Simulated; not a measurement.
BeS:
```xyz
6
Lattice="3.3989 0.0000 0.0000 -1.6994 2.9435 0.0000 0.0000 0.0000 7.6723" Properties=species:S:1:pos:R:3 pbc="T T T"
Be     1.6994     0.0000     0.0000
Be    -0.8497     1.4717     2.5574
Be     0.8497     1.4717     5.1149
S      1.6994     0.0000     3.8362
S     -0.8497     1.4717     6.3936
S      0.8497     1.4717     1.2787
```

Tensor components refer to the Cartesian frame of this cell.

### Question
Give the high-frequency dielectric tensor and the Born effective charge tensors of the independent atoms from DFPT, the unnamed program at the LDA level (PAW).

### Answer

ε∞:
```
6.94  0.00  0.00
0.00  6.94  0.00
0.00  0.00  7.56
```
Z* of atom 1 (Be), rows: field, columns: displacement, in e:
```
1.40  0.00  0.00
0.00  2.25  0.00
0.00  0.00  1.83
```
Z* of atom 4 (S), rows: field, columns: displacement, in e:
```
-1.54   0.00   0.00
 0.00  -2.11   0.00
 0.00   0.00  -1.83
```

Space group P6_422. The start of the workflow was typed in or built on a structure type; neither database checked (COD, Materials Project) lists it. COD files the formula under space group No. 216. Whether it is the stable phase at ambient conditions was not checked. Symmetry was held in the LDA relaxation; its stability against distortions is not shown here.

Potentials: the earlier of the program's two PAW sets. The files were generated under PBE; for other functionals the program regenerates the frozen cores, and for LDA and PBEsol the local potential too.
